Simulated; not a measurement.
## Notes on a calculation: rocksalt-structured RaTe

Method: PBE, scalar-relativistic; no spin polarisation; PAW, 600 eV, 8×8×8 k-mesh, Gaussian smearing of 0.05 eV. The datasets are the program's generated set soft_2.

The structure was built from a prototype; whether the compound forms in it isn't claimed.

Starting cell:

```xyz
2
Lattice="0.0000 3.7717 3.7717 3.7717 0.0000 3.7717 3.7717 3.7717 0.0000" Properties=species:S:1:pos:R:3 pbc="T T T"
Ra    3.7717    3.7717    3.7717
Te    0.0000    0.0000    0.0000
```

The first steps of the search for zero pressure:

| run | level | k-mesh | kind | V (Å³/atom) | P (GPa) | gap on the mesh (eV) |
| --- | --- | --- | --- | --- | --- | --- |
| 1 | PBE | 8×8×8 | fixed cell | 53.65 | -2.3 | 1.95 |
| 2 | PBE | 8×8×8 | fixed cell | 52.82 | -2.1 | 2.00 |

At which volume does PBE reach zero pressure?

47.95 Å³/atom, about 10.6 % under the start.

The steps that followed:

| run | level | k-mesh | kind | V (Å³/atom) | P (GPa) | E − E(final) (meV/atom) | gap on the mesh (eV) |
| --- | --- | --- | --- | --- | --- | --- | --- |
| 3 | PBE | 8×8×8 | fixed cell | 50.18 | -1.1 | 7.8 | 1.97 |
| 4 | PBE | 8×8×8 | fixed cell | 47.95 | 0.0 | 0.0 | 1.90 |

The cell is relaxed to zero pressure at this level.

The final structure (symmetry read at 0.01 Å). Symmetry: Fm-3m, No. 225, cubic system. Conventional cell: a = 7.266 Å, b = 7.266 Å, c = 7.266 Å, α = 90.00°, β = 90.00°, γ = 90.00°. Ra (site symmetry m-3m) is surrounded by 6 Te at 3.63 Å. Around Te (site symmetry m-3m) lie 6 Ra at 3.63 Å. (Neighbours are counted to 15 % beyond the shortest distance.)

At the final geometry the gap, band path included, is 1.90 eV. The equation of state gives B0 = 27 GPa and B0′ = 4.5. The elastic tensor is positive definite (smallest eigenvalue 9.9 GPa). Against the elements' standard states, run alike and uncorrected, the formation energy is -1.69 eV/atom. The runs in the table took roughly 0.8 core-minutes.

**What lies behind the numbers.**

Formal charges Ra²⁺, Te²⁻ balance and leave closed shells on every ion, so a band insulator is expected, and the gap is 1.90 eV.

Bader charges against formal ones: Ra +1.39 (+2), Te −1.39 (−2). The cations give up 70 % of the formal charge; Bader charges stay under formal ones because the anions' density reaches into the cations' basins.

Kohn–Sham gaps of semilocal functionals lie under measured ones, often by a third or more. Spin–orbit coupling, which matters for such heavy elements, is left out.
